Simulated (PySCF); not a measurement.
Data sheet of Br2Ga+ (SMILES [Br][Ga+][Br])

**Molecular properties.** Highest occupied level: -14.35 eV (B3LYP/def2-TZVPD, PySCF) [1]. Highest occupied level: -14.39 eV (B3LYP/def2-TZVPD, PySCF) [2]. Highest occupied level: -13.41 eV (PBE/def2-TZVPD, PySCF) [2]. Mean static polarisability: 63.5 bohr³ (B3LYP/def2-TZVPD, PySCF) [1]. Mean static polarisability: 62.3 bohr³ (B3LYP/def2-TZVPD, PySCF) [2]. Mean static polarisability: 63.6 bohr³ (PBE/def2-TZVPD, PySCF) [2]. Orbital gap: 5.26 eV (B3LYP/def2-TZVPD, PySCF) [1]. Orbital gap: 5.49 eV (B3LYP/def2-TZVPD, PySCF) [2]. Orbital gap: 3.92 eV (PBE/def2-TZVPD, PySCF) [2].

[1] gas phase, geometry B3LYP-D3(BJ)/def2-SVP. [2] gas phase, geometry ωB97X-D3(BJ)/def2-SVP.

Each value carries the errors of the level beside it; levels differ from row to row.
